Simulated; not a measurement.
EuSbAu:
```
CELL_PARAMETERS angstrom
      4.69779     0.00000     0.00000
     -2.34889     4.06840     0.00000
      0.00000     0.00000     8.45456
ATOMIC_POSITIONS crystal
  Eu 0.00000 0.00000 0.50000
  Eu 0.00000 0.00000 0.00000
  Sb 0.66667 0.33333 0.75000
  Sb 0.33333 0.66667 0.25000
  Au 0.33333 0.66667 0.75000
  Au 0.66667 0.33333 0.25000
```
The run started spin-polarised and ended ferromagnetic.

Relaxed with r²SCAN. Special points in fractions of this cell's reciprocal vectors: Γ (0.000, 0.000, 0.000); M (0.500, 0.000, 0.000); K (0.333, 0.333, 0.000); A (0.000, 0.000, 0.500); L (0.500, 0.000, 0.500); H (0.333, 0.333, 0.500).

Task: List the band energies nearest the Fermi level at these points for DFT-r²SCAN with PAW potentials.

Result: In eV from the Fermi level; about four levels below and three above (degenerate sets whole), none deeper than 8.9 eV; points with the same levels are listed once.

```csv
k,below,above
Γ ↑,-0.37 -0.37 -0.26 -0.07,0.15 0.76 0.76
M ↑,-0.34 -0.30 -0.26 -0.17,0.13 2.15 2.87
K ↑,-0.37 -0.37 -0.37 -0.34 -0.32,1.19 1.19 2.09 2.09
A ↑,-0.06 -0.06 -0.06 -0.06,0.07 0.07 1.91 1.91 1.91 1.91
L ↑,-0.33 -0.33 -0.31 -0.31,0.07 0.07 1.45 1.45
H ↑,-0.34 -0.34 -0.33 -0.33,0.34 0.34 2.88 2.88
Γ ↓,-0.82 -0.82 -0.45 -0.06,0.24 0.24 1.61
M ↓,-2.73 -2.11 -1.85 -1.71,0.24 0.61 2.22
K ↓,-4.34 -3.07 -1.68 -1.68,1.62 1.62 2.47 2.47
A ↓,-0.37 -0.37 -0.37 -0.37 -0.21 -0.21,2.51 2.51 2.51 2.51
L ↓,-2.44 -2.44 -1.41 -1.41,0.49 0.49 1.62 1.62
H ↓,-3.72 -3.72 -1.31 -1.31,0.74 0.74 3.11 3.11
```

Space group P6_3/mmc. The workflow started from a Materials Project entry (that database holds measured and hypothetical structures alike); the Crystallography Open Database files this formula in space group No. 194, but the cells were not matched. Its standing as an ambient phase is unchecked. The cell was relaxed with r²SCAN under the symmetry of its start; its stability against distortions is not shown here. Magnetic state: ferromagnetic, chosen from 2 collinear starts compared on coarse meshes (ties went to the first, and starts can fall back to one state), not a proven ground state. The 4f shell is in the valence, and the state reached may lie above the lowest one. Other orbital occupations within this spin state were not tried. No Hubbard U is applied. Scalar-relativistic: spin–orbit coupling is off unless named, which matters more the heavier the elements.

Potentials: the later of the program's two PAW sets.
